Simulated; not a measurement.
A wave plate or polarising prism needs a large difference between the ordinary and extraordinary index, and a gap wide enough to pass the light.

The reference row is α-quartz SiO2. Wavelength 1064 nm, with the indices taken from ε∞; only gaps 0.6 eV or more above the photon energy were drawn.

Levels of theory: ε∞ across c, ε∞ along c: PBEsol, linear response; gap: HSE06, on its own or a semilocal cell. Cells of the HSE06 gaps: the PBEsol cell for SrClF (P4/nmm, tP6), YOF (R-3m, hR6); its own cell for MgF2, α-quartz SiO2.

Not checked to be the ambient phase: SrClF (P4/nmm, tP6); YOF (R-3m, hR6). Spin–orbit coupling is left out unless named; it moves the gap of SrClF (P4/nmm, tP6), YOF (R-3m, hR6) by under 0.05 eV.

| crystal | ε∞ across c | ε∞ along c | E_g (eV) |
|---|---|---|---|
| SrClF (P4/nmm, tP6) | 3.015 | 2.950 | 7.31 |
| MgF2 (rutile) | 2.027 | 2.065 | 9.40 |
| α-quartz SiO2, reference | 2.486 | 2.519 | 7.69 |
| YOF (R-3m, hR6) | 3.568 | 3.311 | 6.68 |

Model: n_o = √(ε∞ across c); n_e = √(ε∞ along c); Δn = n_e − n_o; zero-order plate = λ/(4|Δn|).

Q: Work out n_o, n_e, Δn and plate thickness for YOF (R-3m, hR6).

A: 
n_o = √3.568 = 1.8889; n_e = √3.311 = 1.8196; Δn = 1.8196 − 1.8889 = −0.0693; plate thickness: 1064 nm/(4 × |−0.0693|) = 3.8 μm.

Q: Which order results for plate thickness (thinnest first)?

A: The same steps for every row:

```csv
crystal,n_o,n_e,Δn,quarter-wave plate (μm)
"SrClF (P4/nmm, tP6)",1.7364,1.7176,−0.0188,14
MgF2 (rutile),1.4237,1.4370,0.0133,20
"α-quartz SiO2, reference",1.5767,1.5871,0.0104,26
"YOF (R-3m, hR6)",1.8889,1.8196,−0.0693,3.8
```

By plate thickness (thinnest first): YOF (R-3m, hR6) (3.8 ± 0.47), SrClF (P4/nmm, tP6) (14 ± 4.7) ≈ MgF2 (20 ± 7.8) ≈ α-quartz SiO2 (26 ± 14). The ± follows from allowances picked for this note (ε∞ across c 0.5 %, ε∞ along c 0.5 %, 8 % for the model), carried to first order and added in quadrature; ≈ joins neighbours closer than their two ± added in quadrature. On this figure 1 of 3 candidates do clearly better than the reference.

Positive uniaxial (n_e over n_o): MgF2, α-quartz SiO2. Negative: SrClF (P4/nmm, tP6), YOF (R-3m, hR6).

ε∞ is the long-wavelength electronic value; dispersion raises indices towards the gap. A plate needs the c axis in its plane, while layered crystals cleave across c. Where several phases of a formula are at hand, those over 0.1 eV/atom above the lowest were not drawn (by r²SCAN where it compared them, else by the largest value; a layered or molecular lowest phase counts only with a dispersion term); other phases could lie lower still. Crystals of Pb, Bi, Tl or Hg, those whose gap spin–orbit coupling moves by over 0.3 eV, and those of Te, I or Sb with no such test at hand were not drawn. Rows were sampled with a lean to familiar crystals, related or not, whatever their agreement with measurement; tables with many equal figures were not kept. Limits of the draw: |Δn| over 0.006; no unfamiliar magnets, and cubic perovskites only if shown or known to be stable. As a rule kept out of such tables: 4f compounds, open-shell compounds run without a Hubbard term, cells found unstable in the tests at hand, cells close to a higher symmetry, and runs set to a pressure or over 12 % in volume from the crystal's fullest run.
